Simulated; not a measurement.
Computed properties of LiOsO₃

LiOsO3:
```
CELL_PARAMETERS angstrom
      2.51833     1.45396     4.40876
     -2.51833     1.45396     4.40876
      0.00000    -2.90792     4.40876
ATOMIC_POSITIONS crystal
  Li 0.71575 0.71575 0.71575
  Li 0.21575 0.21575 0.21575
  Os 0.49979 0.49979 0.49979
  Os 0.99979 0.99979 0.99979
  O  0.37974 0.12127 0.75563
  O  0.75563 0.37974 0.12127
  O  0.12127 0.75563 0.37974
  O  0.25563 0.62127 0.87974
  O  0.87974 0.25563 0.62127
  O  0.62127 0.87974 0.25563
```
The run is spin-polarised; directions of the spins, atom by atom: 0 0 ↓ ↑ 0 0 0 0 0 0.

Space group R3c (No. 161); conventional cell a = b = 5.0367 Å, c = 13.2263 Å, α = β = 90.00°, γ = 120.00°.

Method: the unnamed program at the PBEsol level (PAW). Structure relaxed to zero pressure with the same functional. Other levels are named where they apply.

Cell and energy:

```json
{
  "volume_per_atom": "9.69 Å³",
  "density": "8.41 g/cm³",
  "Formation energy from the elements (no fitted shifts)": "-1.38 eV/atom"
}
```

Electronic structure:

```json
{
  "electronic_character": "metallic (no gap)",
  "Density of states at the Fermi level": "0.18 states/eV per atom (mean over ±0.08 eV)"
}
```

Magnetism:

```json
{
  "magnetic_order": "antiferromagnetic",
  "net_moment": "0.00 μB per atom"
}
```

Mechanics:

```json
{
  "Bulk modulus (Birch–Murnaghan fit)": "165 GPa",
  "Pressure derivative B′": "3.4"
}
```

The workflow started from a Materials Project entry (that database holds measured and hypothetical structures alike); the Crystallography Open Database copy checked does not list it. Its standing as an ambient phase is unchecked. The cell was relaxed with PBEsol under the symmetry of its start, as lowered by the spin order; whether a distortion lowers the energy is not shown. Spin order of the final state: antiferromagnetic, chosen from 5 collinear starts compared on coarse meshes (ties went to the first, and starts can fall back to one state), not a proven ground state. No Hubbard U is applied. Point labels and valley counts follow the cell and symmetry of the run, lower than the named group. The references are the lowest solids computed at this level, not always the standard phases (solids in place of the gases). Scalar-relativistic: spin–orbit coupling is off unless named, which matters more the heavier the elements.

Potentials: the earlier of the program's two PAW sets. The files were generated under PBE; for other functionals the program regenerates the frozen cores, and for LDA and PBEsol the local potential too.
